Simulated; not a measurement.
Given:

Starting cell, PbTe (rock salt):

```
PbTe
1.0
    0.00000     6.37986     6.37986
    3.18993     3.18993     6.37986
    3.18993     3.18993     0.00000
Te Pb
2 2
Direct
  0.00000   0.50000   0.50000
  0.50000   0.50000   0.50000
  0.00000   0.00000   0.00000
  0.50000   0.00000   0.00000
```

The atoms are displaced by Q × the pattern below (from a DFPT mode at X = (0.5, 0.5, 0.0), largest move 1; Q in Å), at fixed cell. It is one choice among 2 degenerate patterns. (q is in reciprocal vectors of the primitive cell; the cell shown is doubled to hold the pattern.)

```json
[
 {"atom": "Te1", "x": "0.000", "y": "-0.620", "z": "0.000"},
 {"atom": "Te2", "x": "0.000", "y": "0.620", "z": "0.000"},
 {"atom": "Pb3", "x": "0.000", "y": "1.000", "z": "0.000"},
 {"atom": "Pb4", "x": "0.000", "y": "-1.000", "z": "0.000"}
]
```

These are LDA (plane waves to 420 eV, PAW, scalar-relativistic) values and carry that method's errors. k mesh 9×9×9 (Γ-centred), Fermi-Dirac smearing 0.05 eV. Energies are smeared free energies. PbTe was relaxed with its symmetry unable to fall. Spin-orbit coupling is left out, though Pb and Te are heavy. The relaxation of PbTe began in Pnma and ended in this group. ΔE is measured from the undisplaced structure.

The scan covers Q from -0.280 to 0.280 Å in 13 points.

Q: Which space group does the distorted structure have?

A: Cmcm (No. 63), lowered from Fm-3m.

Q: What is the energy change at Q = 0.280 Å?

A: 54.0 meV/cell.

Q: What harmonic wavenumber does the curvature at Q = 0 give?

A: 25 cm⁻¹.

(A displaced cell: forces are minus the slopes of the energy, force constants its curvatures, and phonons follow from these.)
